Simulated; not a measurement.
Given:

EuSi:
```cif
data_Eu2Si2
_chemical_formula_sum 'Eu2 Si2'
_space_group_name_H-M_alt 'P 1'
_space_group_IT_number 1
_cell_length_a 5.99199
_cell_length_b 5.99199
_cell_length_c 3.93913
_cell_angle_alpha 90.000
_cell_angle_beta 90.000
_cell_angle_gamma 135.113
loop_
_space_group_symop_operation_xyz
  'x, y, z'
loop_
_atom_site_label
_atom_site_type_symbol
_atom_site_fract_x
_atom_site_fract_y
_atom_site_fract_z
_atom_site_occupancy
Eu1 Eu 0.14193 0.85807 0.75000 1
Eu2 Eu 0.85807 0.14193 0.25000 1
Si1 Si 0.43462 0.56538 0.75000 1
Si2 Si 0.56538 0.43462 0.25000 1
```
The run is spin-polarised.

This is the r²SCAN-relaxed structure.

Question: All from DFT-r²SCAN with PAW potentials, unless another level is named. Predict the magnetic order.

Answer: ferromagnetic.

Space group Cmcm. The first step of the workflow began from a Materials Project structure, measured or hypothetical; the Crystallography Open Database copy checked does not list it. Its standing as an ambient phase is unchecked. The r²SCAN relaxation kept the symmetry of its start; whether a distortion lowers the energy is not shown. Magnetic state: ferromagnetic, chosen from 2 collinear starts compared on coarse meshes (ties went to the first, and starts can fall back to one state), not a proven ground state. The 4f shell is in the valence, and the state reached may lie above the lowest one. Other orbital occupations within this spin state were not tried. No Hubbard U is applied. Spin–orbit coupling is left out wherever it is not named.

Potentials: the later of the program's two PAW sets.
